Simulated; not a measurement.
Ge:
```yaml
crystal:
  lattice:
    - [5.78616, 0.00000, 0.00000]
    - [0.00000, 5.78616, 0.00000]
    - [0.00000, 0.00000, 27.00000]
  atoms:
    - { symbol: Ge, position: [0.79382, 0.50000, 0.50766] }
    - { symbol: Ge, position: [0.20618, 0.50000, 0.50766] }
    - { symbol: Ge, position: [0.50000, 0.79382, 0.49234] }
    - { symbol: Ge, position: [0.50000, 0.20618, 0.49234] }
```
Free-standing layer in the xy plane with vacuum along z and no interaction between images.

Relaxed with PBE.

All from DFT-PBE with PAW potentials, unless another level is named. Give the electronic character.

metallic.

And the work function?

4.61 eV.

Space group P-4m2. The layer was typed in or built on a layer type; whether it exists free-standing was not checked. The cell was relaxed with PBE under the symmetry of its start; whether a distortion lowers the energy is not shown.

Potentials: the later of the program's two PAW sets.
